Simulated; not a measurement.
Relaxation of a generated trial cell of ZnCu2SnSe4 in the stannite structure type; 8 atoms in the cell, which starts as I-42m (No. 121), tI16; a = b = 5.7314 Å, c = 11.2582 Å, α = β = γ = 90.00°. Method: PBE (plane waves to 420 eV, PAW, scalar-relativistic). Γ-centred k-mesh 6×6×6 on the run's cell (coarser than for final values), Fermi–Dirac smearing 0.05 eV. This is the first round of the run.

The optimiser's lines from the output (shortened; P is positive under compression):

```
relax step   1: F+E_penalty+E_count = -44472.90645119 eV  Δ(F+E_penalty+E_count) = +0.000e0 eV  max|allowed force component| = 4.498e-1 eV/Å  Δτ_max = 0.0000 Å  P = +2.537 GPa  Ω = 184.913 Å³  (9 SCF iters, dr2 threshold 1.00e-7 eV, accepted)
relax step   2: F+E_penalty+E_count = -44473.00959306 eV  Δ(F+E_penalty+E_count) = -1.031e-1 eV  max|allowed force component| = 1.239e-1 eV/Å  Δτ_max = 0.0718 Å  P = -0.392 GPa  Ω = 192.558 Å³  (9 SCF iters, dr2 threshold 8.00e-7 eV, accepted)
relax step   3: F+E_penalty+E_count = -44473.01743125 eV  Δ(F+E_penalty+E_count) = -7.838e-3 eV  max|allowed force component| = 2.044e-2 eV/Å  Δτ_max = 0.0155 Å  P = -0.024 GPa  Ω = 191.481 Å³  (7 SCF iters, dr2 threshold 8.00e-7 eV, accepted)
relax step   4: F+E_penalty+E_count = -44473.01773434 eV  Δ(F+E_penalty+E_count) = -3.031e-4 eV  max|allowed force component| = 5.607e-4 eV/Å  Δτ_max = 0.0039 Å  P = +0.018 GPa  Ω = 191.396 Å³  (8 SCF iters, dr2 threshold 2.61e-8 eV, accepted)
relax step   5: F+E_penalty+E_count = -44473.01772983 eV  Δ(F+E_penalty+E_count) = +4.513e-6 eV  max|allowed force component| = 2.602e-4 eV/Å  Δτ_max = 0.0002 Å  P = +0.002 GPa  Ω = 191.449 Å³  (7 SCF iters, dr2 threshold 2.58e-9 eV, accepted)
relax step   6: F+E_penalty+E_count = -44473.01938699 eV  Δ(F+E_penalty+E_count) = -1.657e-3 eV  max|allowed force component| = 3.014e-4 eV/Å  Δτ_max = 0.0000 Å  P = -0.004 GPa  Ω = 191.449 Å³  stress off target by 4.92e-3 GPa  SCF on the basis re-selected at this cell (its energy is not comparable with the rows above)  (12 SCF iters)
```

From the first to the last row the energy changes by -0.01 eV/atom and the volume by +3.5 %. The last row is marked as not comparable with the walk above it, whose basis was carried along; it does compare with step 1, since both stand on a basis selected at the nominal cutoff for their own cell.

Later rounds, restarted from the end of this one on a renewed k-mesh, logged 2 more steps and released under 0.01 eV/atom more. The final structure after all rounds: I-42m (No. 121), tI16, AFLOW prototype A2BC4D_tI16_121_d_a_i_b (H2_6, as in FeCu2SnS4); a = b = 5.765 Å, c = 11.522 Å, α = β = γ = 90.00°. Between re-selections the logged energies stand on a plane-wave basis carried along with the cell. No spin polarisation in the result.

The run could not lose the symmetry of its start.

The first start was generated by placing the elements on the sites of a structure type. A measured structure of ZnCu2SnSe4 has the same space group, I-42m (No. 121); the sites were not compared with it. Another known form has space group No. 82.
